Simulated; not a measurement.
**Equation of state of TiAs under PBE**

```cif
data_structure
_symmetry_space_group_name_H-M 'Pm-3m'
_symmetry_Int_Tables_number 221
_cell_length_a 3.1946
_cell_length_b 3.1946
_cell_length_c 3.1946
_cell_angle_alpha 90.000
_cell_angle_beta 90.000
_cell_angle_gamma 90.000
_cell_volume 32.60
loop_
_atom_site_label
_atom_site_type_symbol
_atom_site_symmetry_multiplicity
_atom_site_Wyckoff_symbol
_atom_site_fract_x
_atom_site_fract_y
_atom_site_fract_z
_atom_site_occupancy
Ti1 Ti 1 b 0.50000 0.50000 0.50000 1
As1 As 1 a 0.00000 0.00000 0.00000 1
```

The cell comes from a database or a generator and needn't be the stable form of this composition.

The cell was scaled at fixed shape and fractions and run with an electronic-structure code, built-in PAW (earlier soft set), cutoff 420 eV; PBE, k mesh 8 × 8 × 8 on the cell of 2 atoms, fermi-dirac occupations of 0.05 eV, no spin polarisation, no spin-orbit coupling. Energies are those that the program minimises, any entropy of the smearing included. For a metal such a mesh isn't converged to the digits shown.

| V (Å³/atom) | energy over the lowest row (meV/atom) |
| --- | --- |
| 15.3233 | 23.008 |
| 15.6493 | 9.606 |
| 15.9753 | 2.142 |
| 16.3013 | 0.000 |
| 16.6274 | ? |
| 16.9534 | 9.643 |
| 17.2794 | 20.521 |

Fit the third-order Birch-Murnaghan form, give V0, B0 and B′, and predict the energy left open.

With y = (V0/V)^(2/3), E = E0 + (9 V0 B0/16) [(y - 1)³ B′ + (y - 1)² (6 - 4y)]. Least squares through the rows shown give V0 = 16.2780 Å³/atom, E0 = -0.012 meV, B0 = 118.5 GPa (1 eV/Å³ = 160.218 GPa) and B′ = 4.24, with a largest miss of 0.010 meV. At V = 16.6274 the form with these constants gives 2.660 meV; the run gave 2.663 meV an atom.

The PBE equation of state behind this (2 atoms in its input) took 7.8 s on one thread of Intel Xeon at 2.3 GHz. The host was shared, and the program was a development build.
